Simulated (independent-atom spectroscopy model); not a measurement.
# Ion backscattering of ScIn₂

Material: ScIn₂, density 6.703 g/cm³ (from a DFT-relaxed cell). Simulated ion backscattering from a thin film (Rutherford cross sections with L'Ecuyer screening, mean atomic weights, no energy loss or resonances); ideal resolution, and atoms about as light as the ion give no peak.

Input settings:

```yaml
task: "rbs"
elements: ["Sc", "In"]
counts: [1, 2]
density: 6.703   # g/cm^3
ion: "He"
ion_energy: 2.0   # MeV
scattering_angle: 120   # deg
```

Conditions: 2 MeV ⁴He ions, scattering angle 120°.

```tsv
energy (keV)	assignment	relative intensity	kinematic factor	cross section (b/sr)
1530	Sc	9.2	0.7650	1.00
1801	In	100.0	0.9007	5.47
```
